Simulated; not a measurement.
Here is the system:

MgTiNO:
```cif
data_MgNOTi
_chemical_formula_sum 'Ti1 N1 Mg1 O1'
_space_group_name_H-M_alt 'P4/mmm'
_space_group_IT_number 123
_space_group_name_Hall '-P 4 2'
_cell_length_a 2.98299
_cell_length_b 2.98299
_cell_length_c 4.36513
_cell_angle_alpha 90.000
_cell_angle_beta 90.000
_cell_angle_gamma 90.000
loop_
_atom_site_label
_atom_site_type_symbol
_atom_site_symmetry_multiplicity
_atom_site_Wyckoff_symbol
_atom_site_fract_x
_atom_site_fract_y
_atom_site_fract_z
_atom_site_occupancy
Ti1 Ti 1 a 0.00000 0.00000 0.00000 1
N1 N 1 c 0.50000 0.50000 0.00000 1
Mg1 Mg 1 d 0.50000 0.50000 0.50000 1
O1 O 1 b 0.00000 0.00000 0.50000 1
```

This is the PBE-relaxed structure.

Question: All from PBE in a plane-wave PAW code, unless another level is named. Give the electronic character.

Answer: metallic (no gap).

Question: And the density of states at the Fermi level?

Answer: 0.37 states/eV per atom (mean over ±0.08 eV).

Question: Predict the formation energy from the elements (no fitted shifts).

Answer: -1.98 eV/atom.

The start of the workflow was typed in or built on a structure type; neither database checked (COD, Materials Project) lists it. Whether it is the stable phase at ambient conditions was not checked. The PBE relaxation kept the symmetry of its start; whether a distortion lowers the energy is not shown. The workflow began spin-polarised and lost its moments. The compound may be a true metal, but semilocal functionals without U, or a wrong spin order, can also close a gap. The references are the lowest solids computed at this level, not always the standard phases (solids in place of the gases).

Potentials: the earlier of the program's two PAW sets.
